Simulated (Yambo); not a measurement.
## KH: lowest vertical excitons

```
CELL_PARAMETERS angstrom
      0.00000     2.83625     2.83625
      2.83625     0.00000     2.83625
      2.83625     2.83625     0.00000
ATOMIC_POSITIONS crystal
  H  0.50000 0.50000 0.50000
  K  0.00000 0.00000 0.00000
```

The geometry is that of Materials Project entry mp-24084, symmetrised and not relaxed again.

BSE in Yambo on LDA (pw.x of Quantum ESPRESSO, ONCV potentials, scalar-relativistic) bands: 10×10×10 mesh, 1 valence and 6 conduction bands, static screening with 21 bands and a 4 Ry block, scissor 2.91 eV, Tamm-Dancoff; field along x.

```csv
state,energy (eV),states within 2 meV,relative strength,class,main transitions
1,5.20,3,1.00,strong,VB → CB (96 %)
2,5.39,1,< 0.01,dark,VB → CB (99 %)
3,5.66,3,0.10,strong,VB → CB (99 %)
4,5.71,1,< 0.01,dark,VB → CB (100 %)
5,5.76,3,< 0.01,dark,VB → CB (98 %)
6,5.78,2,< 0.01,dark,VB → CB (100 %)
7,5.80,3,< 0.01,dark,VB → CB (100 %)
8,5.89,3,< 0.01,dark,VB → CB (100 %)
```

These are vertical excitations (zero momentum). The direct quasiparticle gap on this mesh is 5.97 eV; counted from there, state 1 is bound by 0.77 eV. Convergence with the mesh was not shown.

Spin singlets only. Strengths are relative to the strongest of the lowest states of this run; strong means a line over 3 % of the spectrum's maximum, dark under 0.03 %. Absolute energies carry the error of the G0W0 scissor, whose convergence isn't established.
